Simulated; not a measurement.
SrRuO₃ (cubic perovskite, Pm-3m) under volume change, DFT-HSE06 with PAW potentials, scaled uniformly.

| V (Å³/atom) | E − E(relaxed) (meV/atom) | P (GPa) |
|---|---|---|
| 10.986 | 67.9 | 22.30 |
| 11.348 | 27.9 | 13.31 |
| 11.710 | 6.7 | 5.70 |
| 12.072 | 0.0 | 0.03 |
| 12.434 | 6.3 | -5.47 |
| 12.796 | 24.1 | -10.13 |
| 13.159 | 50.8 | -12.43 |

### Question
What does a third-order Birch–Murnaghan fit give for V₀, B₀ and B′?

### Answer
V₀ = 12.05 Å³/atom, B₀ = 187 GPa, B′ = 5.6.

The workflow started from a Materials Project entry (that database holds measured and hypothetical structures alike); the Crystallography Open Database copy checked does not list it. COD files the formula under space group No. 62. Its standing as an ambient phase is unchecked. The HSE06 relaxation kept the symmetry of its start; its stability against distortions is not shown here. The final state is ferromagnetic, chosen from 4 collinear starts compared on coarse meshes with r²SCAN (ties went to the first, and starts can fall back to one state), not a proven ground state. Other orbital occupations within this spin state were not tried. The hybrid run found no gap, on a coarse k-mesh.

Potentials: the earlier of the program's two PAW sets.
